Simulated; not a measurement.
AgI:
```cif
data_Ag2I2
_chemical_formula_sum 'Ag2 I2'
_space_group_name_H-M_alt 'P 1'
_space_group_IT_number 1
_cell_length_a 4.56036
_cell_length_b 4.56036
_cell_length_c 7.45149
_cell_angle_alpha 90.000
_cell_angle_beta 90.000
_cell_angle_gamma 120.000
loop_
_space_group_symop_operation_xyz
  'x, y, z'
loop_
_atom_site_label
_atom_site_type_symbol
_atom_site_fract_x
_atom_site_fract_y
_atom_site_fract_z
_atom_site_occupancy
Ag1 Ag 0.33333 0.66667 0.00240 1
Ag2 Ag 0.66667 0.33333 0.50240 1
I1 I 0.33333 0.66667 0.37750 1
I2 I 0.66667 0.33333 0.87750 1
```

Relaxed with PBEsol.

**Question.** Which orbitals make up the states near the band edges at the PBEsol level (PAW)?

**Answer.** Top 1 eV of the valence band: I 5p 64 %, Ag 4d 33 %. Bottom 1 eV of the conduction band: Ag 5s 67 %, I 5p 15 %, I 5s 14 %. Projections are on Löwdin-orthogonalised atomic valence shells; empty p or d shells of many metals are not among them.

**Question.** Tabulate the density of states.

**Answer.** States/eV per cell of 4 atoms, in 0.25 eV bins, energy from the valence-band maximum.

```tsv
E (eV)	total	Ag 4d	I 5p	Ag 5s
-7.85	0.00	0.00	0.00	0.00
-7.60	0.00	0.00	0.00	0.00
-7.35	0.00	0.00	0.00	0.00
-7.10	0.00	0.00	0.00	0.00
-6.85	0.00	0.00	0.00	0.00
-6.60	0.00	0.00	0.00	0.00
-6.35	0.00	0.00	0.00	0.00
-6.10	0.00	0.00	0.00	0.00
-5.85	0.00	0.00	0.00	0.00
-5.60	0.00	0.00	0.00	0.00
-5.35	0.00	0.00	0.00	0.00
-5.10	0.00	0.00	0.00	0.00
-4.85	0.00	0.00	0.00	0.00
-4.60	5.93	2.08	3.03	0.77
-4.35	13.73	6.36	6.21	1.08
-4.10	23.40	13.42	9.22	0.63
-3.85	4.94	2.83	1.90	0.17
-3.60	0.00	0.00	0.00	0.00
-3.35	4.00	3.94	0.03	0.01
-3.10	28.02	27.30	0.33	0.26
-2.85	6.05	5.29	0.42	0.16
-2.60	4.14	3.02	0.75	0.20
-2.35	3.22	1.94	1.01	0.14
-2.10	3.17	1.61	1.32	0.13
-1.85	4.71	2.06	2.38	0.12
-1.60	4.67	1.83	2.59	0.10
-1.35	4.59	1.69	2.69	0.08
-1.10	7.02	2.43	4.35	0.06
-0.85	5.13	1.72	3.27	0.03
-0.60	3.04	0.99	1.97	0.02
-0.35	1.72	0.55	1.14	0.01
-0.10	0.53	0.17	0.36	0.00
0.15	0.00	0.00	0.00	0.00
0.40	0.00	0.00	0.00	0.00
0.65	0.00	0.00	0.00	0.00
0.90	0.00	0.00	0.00	0.00
1.15	0.00	0.00	0.00	0.00
1.40	0.01	0.00	0.00	0.01
1.65	0.06	0.00	0.01	0.04
1.90	0.12	0.00	0.02	0.08
2.15	0.19	0.00	0.03	0.12
2.40	0.30	0.00	0.06	0.19
2.65	0.60	0.00	0.11	0.37
2.90	1.15	0.01	0.21	0.69
3.15	2.74	0.01	0.48	1.48
3.40	2.91	0.02	0.53	1.50
3.65	3.91	0.03	0.73	1.82
3.90	2.20	0.01	0.45	1.06
4.15	1.41	0.01	0.31	0.68
4.40	0.45	0.00	0.09	0.18
4.65	0.97	0.01	0.07	0.13
4.90	6.84	0.04	0.38	0.59
5.15	3.45	0.02	0.19	0.29
5.40	2.65	0.01	0.12	0.21
5.65	1.69	0.01	0.06	0.12
```

Space group P6_3mc (wurtzite). The cell was relaxed with PBEsol under the symmetry of its start. No spin polarisation was allowed. Scalar-relativistic: spin–orbit coupling is off unless named, which matters more the heavier the elements.

Potentials: the earlier of the program's two PAW sets. The files were generated under PBE; for other functionals the program regenerates the frozen cores, and for LDA and PBEsol the local potential too.
